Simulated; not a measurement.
B₆P:
```
B6P
1.0
    2.98963     1.72606     3.94286
   -2.98963     1.72606     3.94286
    0.00000    -3.45213     3.94286
B P
12 2
Direct
  0.18389   0.71752   0.18389
  0.81611   0.28248   0.81611
  0.18389   0.18389   0.71752
  0.81611   0.81611   0.28248
  0.71752   0.18389   0.18389
  0.28248   0.81611   0.81611
  0.01277   0.32657   0.01277
  0.98723   0.67343   0.98723
  0.01277   0.01277   0.32657
  0.98723   0.98723   0.67343
  0.32657   0.01277   0.01277
  0.67343   0.98723   0.98723
  0.40514   0.40514   0.40514
  0.59486   0.59486   0.59486
```

x, y and z are the axes in which the lattice vectors are written.

Problem. Give the high-frequency dielectric tensor and the Born effective charge tensors of the independent atoms from DFPT, the unnamed program at the r²SCAN level (PAW).

Solution. 
ε∞:
```
7.30  0.00  0.00
0.00  7.30  0.00
0.00  0.00  7.27
```
Z* of atom 1 (B), rows: field, columns: displacement, in e:
```
 0.06  -0.33   0.13
-0.33  -0.33  -0.08
 0.28  -0.16  -0.39
```
Z* of atom 7 (B), rows: field, columns: displacement, in e:
```
-0.05  -0.14  -0.20
-0.14  -0.21   0.12
-0.32   0.19   0.01
```
Z* of atom 13 (P), rows: field, columns: displacement, in e:
```
0.80  0.00  0.00
0.00  0.80  0.00
0.00  0.00  1.12
```

Static charges for comparison (Bader): B1 +0.12, B7 +0.14, P13 -0.81 e. Born charges measure polarisation by displacement and can exceed these by far.

Space group R-3m. The first step of the workflow began from a Materials Project structure, measured or hypothetical; the Crystallography Open Database copy checked does not list it. Whether it is the stable phase at ambient conditions was not checked. The cell was relaxed with r²SCAN under the symmetry of its start; whether a distortion lowers the energy is not shown.

Potentials: the earlier of the program's two PAW sets.
